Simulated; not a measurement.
### Question
Each is relaxed and computed with r²SCAN (plane waves, PAW). Which is the only metal?
A) NbSi, CsCl type
B) Si3N4, Fd-3m (Si on 16c, Si on 8b, N on 32e)
C) KF, CsCl type
D) SiC, Pnma (Si on 4c, C on 4c)

### Answer
A, NbSi, CsCl type. NbSi: metal; Si3N4: gap 4.03 eV; KF: gap 7.72 eV (indirect); SiC: gap 3.02 eV (indirect). Constructed cells (a structure type filled with these elements, in neither database checked): NbSi, CsCl type. Typed or built starts, not in the databases checked: SiC, Pnma (Si on 4c, C on 4c). Not the usual ambient phase: Si3N4, Fd-3m (the high-pressure spinel); KF, CsCl type; SiC, Pnma (Si on 4c, C on 4c). Unstable at this level: NbSi, CsCl type. All cells were relaxed under the symmetry of their starts (and spin orders); stability against distortions was not tested throughout. Rows with no word on spin ran without spin polarisation. Scalar-relativistic: spin–orbit coupling is off unless named, which matters more the heavier the elements.

Potentials: the later of the program's two PAW sets.
